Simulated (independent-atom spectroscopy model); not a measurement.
**X-ray reflectivity of AlAs / PbS / MgO**

Simulated: specular X-ray reflectivity by Parratt recursion with Névot-Croce roughness and Henke factors; no beam divergence or background; θ is the grazing angle of incidence, not 2θ. Photon energy 17479.3 eV; layers from the top.

```
layer  density (g/cm³)  thickness (nm)  roughness of its top (nm)
 AlAs             3.26            3.21                       0.63
  PbS             7.36            10.1                       0.64
  MgO             3.58       substrate                       0.72
```

| θ (°) | log₁₀ R |
| --- | --- |
| 0.08 | -0.04 |
| 0.11 | -0.07 |
| 0.14 | -0.22 |
| 0.17 | -0.54 |
| 0.2 | -1.20 |
| 0.23 | -2.45 |
| 0.26 | -2.79 |
| 0.29 | -2.62 |
| 0.32 | -2.96 |
| 0.35 | -3.39 |
| 0.38 | -3.39 |
| 0.41 | -3.51 |
| 0.44 | -4.06 |
| 0.47 | -4.51 |
| 0.5 | -3.81 |
| 0.53 | -3.60 |
| 0.56 | -3.68 |
| 0.59 | -3.98 |
| 0.62 | -4.43 |
| 0.65 | -4.49 |
| 0.68 | -4.34 |
| 0.71 | -4.37 |
| 0.74 | -4.62 |
| 0.77 | -5.09 |
| 0.8 | -5.66 |
| 0.83 | -5.65 |
| 0.86 | -5.61 |
| 0.89 | -5.84 |
| 0.92 | -6.41 |
| 0.95 | -7.26 |
| 0.98 | -6.98 |
| 1.01 | -6.99 |
| 1.04 | -7.50 |
| 1.07 | -7.41 |
| 1.1 | -6.93 |
| 1.13 | -6.78 |
| 1.16 | -6.86 |
| 1.19 | -7.11 |
| 1.22 | -7.38 |
| 1.25 | -7.46 |
| 1.28 | -7.46 |
| 1.31 | -7.56 |
| 1.34 | -7.80 |
| 1.37 | -8.16 |
| 1.4 | -8.51 |
| 1.43 | -8.70 |
| 1.46 | -8.85 |

The reflectivity stays below one half from 0.17° on. Away from its ends the grid shows 6 minima deeper than 0.02 in log₁₀ R, and log₁₀ R is -8.8 at 1.46°.
